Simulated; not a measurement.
A generated cell, not matched to a known phase here, of CuSe: P6₃mc (No. 186), hP4, wurtzite type; a = b = 3.719 Å, c = 6.543 Å, α = β = 90.00°, γ = 120.00°; Cu 2b (0.333, 0.667, 0.491); Se 2b (0.333, 0.667, 0.134). All values below come from PBEsol (plane waves to 420 eV, PAW, scalar-relativistic). Element references, the lowest calculated here: Cu (Fm-3m), Se (P3₁21).

Problem. Estimate the formation energy of this P6₃mc form of CuSe from the elements that PBEsol returns for this input.

Solution. -0.09 eV/atom.

A lower structure of this composition may exist.

Static energies, no anion corrections, no zero-point energy. Values are rounded to 0.01 eV/atom. Not shown to be the ambient phase of their composition (a lower form may be missing, and a cell relaxed within its start's symmetry can be a saddle point): CuSe (P6₃mc). The compounds carry no spin polarisation.
